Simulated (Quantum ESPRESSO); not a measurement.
```xyz
12
Lattice="2.1105 -5.4373 0.0000 2.1105 5.4373 0.0000 0.0000 0.0000 5.9398" Properties=species:S:1:pos:R:3 pbc="T T T"
Rb     2.1105     3.7661     1.5718
Rb     2.1105    -3.7661     4.5417
H      2.1105    -0.1130     0.1283
H      2.1105     0.1130     3.0982
H      0.8147     1.1734     1.7787
H      3.4063    -1.1734     4.7486
H      3.4063     1.1734     1.7787
H      0.8147    -1.1734     4.7486
O      2.1105     3.7125     4.4871
O      2.1105    -3.7125     1.5172
O      2.1105    -0.3632     5.1294
O      2.1105     0.3632     2.1595
```
Geometry: a computed entry of the Materials Project; it was not checked against measured cells. It is RbH3O2 in Cmc2₁; whether this form has been observed was not checked. Stability against distortions was not tested. Forces on the atoms reach 0.37 eV/Å at this level.

A lattice sum over point charges, one formal value an element (Rb +1, H +1, O -2), with no Sternheimer factor, costs far less than a self-consistent run. Taken along the main axis of each site's self-consistent tensor, it gives:

```
site                   V along that axis, point charges (a.u.)
---------------------  ---------------------------------------
Rb (atoms 1, 2)                                          0.007
H1 (atoms 3, 4)                                         -0.675
H2 (atoms 5, 6, 7, 8)                                   -0.659
O2 (atoms 11, 12)                                        0.286
```

Question: How do the values of a PBE PAW density (pw.x of a modified build of Quantum ESPRESSO, JTH datasets) with the all-electron reconstruction of Petrilli and co-workers compare?

Answer: 
| site | Vzz, PAW (a.u.) | PAW over point charges |
|---|---|---|
| Rb | 0.157 | 22 |
| H1 | 0.428 | -0.6 |
| H2 | 0.223 | -0.3 |
| O2 | 1.263 | 4.4 |
Along that axis the sign differs on H1, H2.  Cores are frozen. Against all-electron runs on small test molecules, this scheme's |Vzz| missed by −3 to +1 % on H, −2 to +6 % on O. Rb had no test against all-electron runs. Where η passes 0.9 the sign of Vzz means little.
